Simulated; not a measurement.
Co2C in space group P-3m1 (No. 164; C on 1a, Co on 2d) under volume change, the unnamed program at the PBEsol level (PAW), shape and atoms relaxed at each volume.

```csv
V (Å³/atom),E − E(relaxed) (meV/atom),P (GPa)
8.153,58.3,24.74
8.422,24.9,15.76
8.690,5.8,7.18
8.959,0.0,-0.01
9.228,5.1,-5.86
9.497,18.9,-10.50
9.765,40.0,-14.43
```

Question: What does a third-order Birch–Murnaghan fit give for V₀, B₀ and B′?

Answer: V₀ = 8.97 Å³/atom, B₀ = 210 GPa, B′ = 4.7.

A made-up cell: these elements were put on the sites of a structure type; neither database checked (COD, Materials Project) lists it. COD files the formula under space group No. 58. Whether it is the stable phase at ambient conditions was not checked. Symmetry was held in the PBEsol relaxation; whether a distortion lowers the energy is not shown. The workflow began spin-polarised and lost its moments.

Potentials: the earlier of the program's two PAW sets. The files were generated under PBE; for other functionals the program regenerates the frozen cores, and for LDA and PBEsol the local potential too.
